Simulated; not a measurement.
TiS2:
```
CELL_PARAMETERS angstrom
      3.36024     0.00000     0.00000
     -1.68012     2.91005     0.00000
      0.00000     0.00000    16.57216
ATOMIC_POSITIONS crystal
  Ti 0.00000 0.00000 0.50000
  Ti 0.00000 0.00000 0.83331
  Ti 0.00000 0.00000 0.16669
  S  0.33333 0.66667 0.58617
  S  0.33333 0.66667 0.91949
  S  0.33333 0.66667 0.25286
  S  0.66667 0.33333 0.74714
  S  0.66667 0.33333 0.08051
  S  0.66667 0.33333 0.41383
```

This is the PBE+D3(BJ)-relaxed structure.

### Question
All from DFT-PBE+D3(BJ) with PAW potentials, unless another level is named. Estimate the electronic character.

### Answer
metallic (no gap).

### Question
Next, the density of states at the Fermi level?

### Answer
0.15 states/eV per atom (mean over ±0.08 eV).

### Question
Next, the formation energy from the elements (no fitted shifts)?

### Answer
-1.34 eV/atom.

Space group P-3m1 (CdI2 type). The cell was relaxed with PBE+D3(BJ) under the symmetry of its start. The run is not spin-polarised. The references are the lowest solids computed at this level, not always the standard phases.

Potentials: the earlier of the program's two PAW sets.
